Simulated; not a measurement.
Mn (fcc (Cu type)) was relaxed and computed twice (plane waves, PAW), once with LDA and once with PBEsol.

```csv
,run 1,run 2
cell,"a = 3.429 Å, b = 3.429 Å, c = 3.429 Å, α = 90.00°, β = 90.00°, γ = 90.00°","a = b = c = 3.4601 Å, α = β = γ = 90.00°"
B₀ by P(V) fit (GPa),331,309
K_Hill (GPa),331,309
G_Hill (GPa),145,139
Θ_D (K),617,607
```

Which run used which functional?

Run 1 is LDA, run 2 is PBEsol.

Not the usual ambient phase: Mn, fcc (Cu type). Began spin-polarised and lost the moments: Mn, fcc (Cu type) with LDA; Mn, fcc (Cu type) with PBEsol. All cells were relaxed under the symmetry of their starts (and spin orders); stability against distortions was not tested throughout.

Potentials: the later of the program's two PAW sets.

The program is a plane-wave DFT code.
